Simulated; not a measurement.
In LDA in a plane-wave PAW code, AlN in the rock salt structure (Fm-3m) relaxes to a = 4.011 Å. Al has 6 nearest neighbours from 2.01 Å (octahedral); N has 6 nearest neighbours from 2.01 Å (octahedral). Its formation energy from the elements is -1.57 eV/atom, with no fitted shifts.

The Kohn–Sham gap is 4.71 eV (indirect). The valence maximum lies at Γ and the conduction minimum at X (3 equivalent valleys). Electrons at the band edge weigh 0.34, 0.34, 0.59 mₑ (principal values).

The bulk modulus is 277 GPa. The relaxed-ion elastic constants in GPa are C11 = 482, C12 = 175, C44 = 326. The elastic constants imply a Debye temperature near 1230 K. Perturbation theory gives ε∞ = 5.04. Letting the ions move raises it to ε0 = 17.7. Born charges are Al +2.95, N -2.95 e. The phonon dispersion is stable (no imaginary branch). Without the LO–TO term the highest mode at Γ lies at 477 cm⁻¹.

This is a known high-pressure phase of the composition, computed here at zero pressure and temperature. The cell was relaxed with LDA under the symmetry of its start. The volume moved by -39 % from the start of the relaxation. The references are the lowest solids computed at this level, not always the standard phases (solids in place of the gases).

Potentials: the later of the program's two PAW sets.
